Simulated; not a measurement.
Input:

Input:
```yaml
crystal:
  lattice:
    - [0.0, 2.5177785033, 2.5177785033]
    - [2.5177785033, 0.0, 2.5177785033]
    - [2.5177785033, 2.5177785033, 0.0]
  atoms:
    - { symbol: Bi, position: [0.0, 0.0, 0.0] }
kpoints:
  mp_grid: { grid: [14, 14, 14] }
basis: { xc_grid: 2 }
hamiltonian:
  xc: pbe
  pseudopotentials: { kind: paw }
scf:
  occupations: { method: gaussian, width: 0.1 }
relax:
  f_tol: 0.01
  max_steps: 60
  cell: { stress_tol: 0.008 }
output: { eigenvalues: true }
```

Output (shortened):

```
Pseudopotential: Bi, paw, valence charge 15
Functional definition: PBE
Crystal: 1 atoms, lattice volume = 31.921 Å³
Basis set: ecut = 420 eV, 609 PW (Γ), exchange–correlation on 48×48×48 points (8 copies of the dense FFT grid, shifted against one another)
Bands: 12, of which v1, the nominal top of the filled ones, is band 8 counted from 1 (7 counted from 0)
Symmetry: 48 space group operations
Space group: Fm-3m (ITA 225), of the structure as read, at distance tolerance 3.2e-5 Å
k-points: 104 of 2744
SCF iter   1: F=—  HF=-12396.363218 eV  |F-HF|=—  |Δ(HF+E_count)|=         —  Δρ=1.02e-3  dr2=2.48e-4  ethr=1.77e-3  ⟨swp⟩=5.2  Hψ=7093  notcnv=0
preconditioner: auto → none
SCF iter   2: F=—  HF=-12396.362741 eV  |F-HF|=—  |Δ(HF+E_count)|=   4.76e-4  Δρ=5.07e-4  dr2=4.50e-5  ethr=1.65e-6  ⟨swp⟩=2.4  Hψ=2893  notcnv=0
SCF iter   3: F=—  HF=-12396.362803 eV  |F-HF|=—  |Δ(HF+E_count)|=   6.15e-5  Δρ=2.07e-4  dr2=8.47e-6  ethr=3.00e-7  ⟨swp⟩=1.9  Hψ=1336  notcnv=0
iter 4 did not close the SCF: its close was put off for the readings that it lacked (scf_convergence_deferred on its scf_iter line)
SCF iter   4: F=-12396.362814 eV  HF=-12396.362814 eV  |F-HF|=3.96e-8  |Δ(HF+E_count)|=   1.10e-5  Δρ=1.98e-5  dr2=6.22e-8  ethr=5.65e-8  ⟨swp⟩=2.1  Hψ=1437  notcnv=0
iter 5 did not close the SCF: its close was put off for the readings that it lacked (scf_convergence_deferred on its scf_iter line)
SCF iter   5: F=-12396.362814 eV  HF=-12396.362814 eV  |F-HF|=9.93e-10  |Δ(HF+E_count)|=   1.84e-8  Δρ=2.50e-6  dr2=1.10e-9  ethr=4.15e-10  ⟨swp⟩=2.1  Hψ=1931  notcnv=0
SCF iter   6: F=-12396.362814 eV  HF=-12396.362814 eV  |F-HF|=3.64e-11  |Δ(HF+E_count)|=  2.33e-10  Δρ=3.55e-7  dr2=2.69e-11  ethr=7.32e-12  ⟨swp⟩=4.2  Hψ=5355  notcnv=0
SCF 1 converged in 6 iterations: F = -12396.362814 eV  dr2 = 2.69e-11
relax step   1: F+E_penalty+E_count = -12396.36281360 eV  Δ(F+E_penalty+E_count) = +0.000e0 eV  max|allowed force component| = 0.000e0 eV/Å  Δτ_max = 0.0000 Å  P = -0.067 GPa  Ω = 31.921 Å³  (6 SCF iters, dr2 threshold 1.00e-7 eV, accepted)
Crystal: 1 atoms, lattice volume = 31.872 Å³
iter 1 solved again at ethr=1.36e-9 eV; its pass at ethr=3.10e-3 eV (dr2=2.05e-7 eV) is discarded
SCF iter   1: F=—  HF=-12396.362836 eV  |F-HF|=—  |Δ(HF+E_count)|=         —  Δρ=1.19e-5  dr2=4.07e-8  ethr=1.36e-9  ⟨swp⟩=3.8  Hψ=10962  notcnv=0
preconditioner: auto → none
SCF iter   2: F=-12396.362833 eV  HF=-12396.362833 eV  |F-HF|=9.68e-10  |Δ(HF+E_count)|=   3.60e-6  Δρ=5.91e-6  dr2=9.70e-9  ethr=7.51e-11  ⟨swp⟩=5.1  Hψ=6365  notcnv=0
SCF 2 converged in 2 iterations: F = -12396.362833 eV  dr2 = 9.70e-9
relax step   2: F+E_penalty+E_count = -12396.36283252 eV  Δ(F+E_penalty+E_count) = -1.892e-5 eV  max|allowed force component| = 0.000e0 eV/Å  Δτ_max = 0.0000 Å  P = +0.010 GPa  Ω = 31.872 Å³  energy of the carried Pulay correction = +1.012e-5 eV  (2 SCF …
Crystal: 1 atoms, lattice volume = 31.878 Å³
iter 1 solved again at ethr=3.42e-11 eV; its pass at ethr=3.10e-3 eV (dr2=5.13e-9 eV) is discarded
SCF iter   1: F=—  HF=-12396.362835 eV  |F-HF|=—  |Δ(HF+E_count)|=         —  Δρ=4.31e-6  dr2=5.10e-9  ethr=3.42e-11  ⟨swp⟩=3.8  Hψ=10860  notcnv=0
preconditioner: auto → none
SCF iter   2: F=—  HF=-12396.362831 eV  |F-HF|=—  |Δ(HF+E_count)|=   3.59e-6  Δρ=2.11e-6  dr2=1.23e-9  ethr=3.40e-11  ⟨swp⟩=1.0  Hψ=1248  notcnv=0
SCF iter   3: F=-12396.362831 eV  HF=-12396.362831 eV  |F-HF|=1.82e-12  |Δ(HF+E_count)|=  7.82e-11  Δρ=1.04e-7  dr2=1.23e-12  ethr=1.81e-12  ⟨swp⟩=4.1  Hψ=4777  notcnv=0
SCF 3 converged in 3 iterations: F = -12396.362831 eV  dr2 = 1.23e-12
relax step   3: F+E_penalty+E_count = -12396.36283138 eV  Δ(F+E_penalty+E_count) = +1.142e-6 eV  max|allowed force component| = 0.000e0 eV/Å  Δτ_max = 0.0000 Å  P =  0.000 GPa  Ω = 31.878 Å³  energy of the carried Pulay correction = +8.761e-6 eV  (3 SCF …
Crystal: 1 atoms, lattice volume = 31.878 Å³
iter 1 solved again at ethr=1.16e-7 eV; its pass at ethr=3.10e-3 eV (dr2=1.74e-5 eV) is discarded
SCF iter   1: F=—  HF=-12396.362824 eV  |F-HF|=—  |Δ(HF+E_count)|=         —  Δρ=2.03e-6  dr2=2.93e-10  ethr=1.16e-7  ⟨swp⟩=3.2  Hψ=10646  notcnv=0
preconditioner: auto → none
SCF iter   2: F=—  HF=-12396.362824 eV  |F-HF|=—  |Δ(HF+E_count)|=   4.60e-8  Δρ=7.14e-7  dr2=4.09e-11  ethr=1.95e-12  ⟨swp⟩=3.9  Hψ=2975  notcnv=0
SCF iter   3: F=—  HF=-12396.362824 eV  |F-HF|=—  |Δ(HF+E_count)|=  1.09e-11  Δρ=3.36e-7  dr2=5.78e-12  ethr=2.73e-13 (applied; sched 1.00e-12)  ⟨swp⟩=2.8  Hψ=1999  notcnv=0
SCF iter   4: F=-12396.362824 eV  HF=-12396.362824 eV  |F-HF|=5.46e-12  |Δ(HF+E_count)|=  2.00e-11  Δρ=4.23e-8  dr2=2.03e-13  ethr=1.00e-12  ⟨swp⟩=4.9  Hψ=6186  notcnv=0
SCF 4 converged in 4 iterations: F = -12396.362824 eV  dr2 = 2.03e-13
relax step   4: F+E_penalty+E_count = -12396.36282351 eV  Δ(F+E_penalty+E_count) = +7.869e-6 eV  max|allowed force component| = 0.000e0 eV/Å  Δτ_max = 0.0000 Å  P = +0.000 GPa  Ω = 31.878 Å³  stress off target by 1.12e-4 GPa  SCF on the basis re-selected at …
basis re-selected at this cell: Δ(F+E_penalty+E_count) = +7.869e-6 eV, ΔP = +0.000 GPa vs the last step
SCF converged after 4 iterations
Stability not checked: this state was not tested for a lower state beside it, because too few of the mixer's solves of this state at the end of the SCF gave a …
Free energy (F): -12396.362824 eV
Harris-Foulkes:  -12396.362824 eV  (|F-HF|=5.46e-12)
Internal energy: -12396.358854 eV  (E = F + TS)
E sigma→0 (E₀):  -12396.360839 eV
Entropy (-TS):   -0.003970 eV (-3.970 meV/atom)
Fermi energy:    11.487103 eV
--- Per-component energies (eV) ---
  E_band       = -87.472852
  E_kinetic    = 301.662930
  E_local      = -1417.218528  (includes V_loc(G=0)·N_el)
  E_nonlocal   = 559.974164
  E_hartree    = 449.100960
  E_xc         = -151.334540
  E_vxc        = -144.261936  (∫ρ·V_xc dr)
  E_paw        = -10662.911184  (= ΣΔE_a)
  E_vpaw       = -285.830958  (= ΣTr[D̂ρ^β])
  E_aug_tail   = -0.000428  (compensation charges beyond the density's cutoff)
  E_ewald      = -1475.632227
  E_smearing   = -0.003970  (= −TS)
  E_closure    = 0.000000  (closes the sum)
  Σ components = -12396.362824   (vs F -12396.362824, Δ=0.00e0)
  [band-id]    e_kinetic+e_local+e_nonlocal+2·e_hartree+e_vxc+e_vpaw+e_augmentation_tail = -87.472837   (vs E_band -87.472852, Δ=1.52e-5)
--- Forces (eV/Å), atoms counted from 1 ---
  atom   1  Bi     0.00000000     0.00000000     0.00000000
  max |Σ_I F_I| component: 0.0 eV/Å
--- Stress (GPa, compression-positive) ---
        0.000112       0.000000       0.000000
        0.000000       0.000112       0.000000
        0.000000       0.000000       0.000112
  P = ⅓ Tr σ = 0.0001 GPa (0.001 kbar)
--- Band table (eV; the first three rows and the last of 104) ---
  k-point 0: bands = ["-11.6415", "-11.6415", "-11.6415", "-11.5772", "-11.5772", "-1.9850", "16.2343", "16.2343", "16.2343", "20.0330", "20.5125", "22.1207"]
  k-point 1: bands = ["-11.6409", "-11.6378", "-11.6378", "-11.5772", "-11.5772", "-1.8995", "15.2064", "16.1327", "16.1327", "19.9909", "20.7660", "22.3027"]
  k-point 2: bands = ["-11.6392", "-11.6296", "-11.6296", "-11.5752", "-11.5752", "-1.6455", "13.2908", "15.8710", "15.8710", "19.4094", "21.9867", "22.6830"]
  k-point 103: bands = ["-11.6275", "-11.6251", "-11.5788", "-11.5468", "-11.4912", "1.8703", "8.3220", "9.2232", "10.4061", "19.7814", "20.9576", "23.0736"]
--- Relaxed structure (3 steps of the walk, 3 accepted, 1 SCFs on fresh bases) ---
  F+E_penalty+E_count = -12396.36282351 eV   max|allowed force component| = 0.000e0 eV/Å   (the final SCF, on the basis selected at the relaxed cell)
  cell:  # Å, volume = 31.8785 Å³
    - [0.0, 2.516647971124295, 2.516647971124295]
    - [2.516647971124295, 0.0, 2.516647971124295]
    - [2.516647971124295, 2.516647971124295, 0.0]
  atoms:
    - { symbol: Bi, position: [0.0, 0.0, 0.0] }
```

Cost: roughly 7 core-seconds on shared cores.

The start of the workflow was typed in or built on a structure type; neither database checked (COD, Materials Project) lists it. It is not the phase usual at ambient conditions (space group No. 166). The PBE relaxation kept the symmetry of its start; its stability against distortions is not shown here. Scalar-relativistic: spin–orbit coupling is off unless named, which matters more the heavier the elements.

Potentials: the later of the program's two PAW sets.

The program is a plane-wave DFT code.
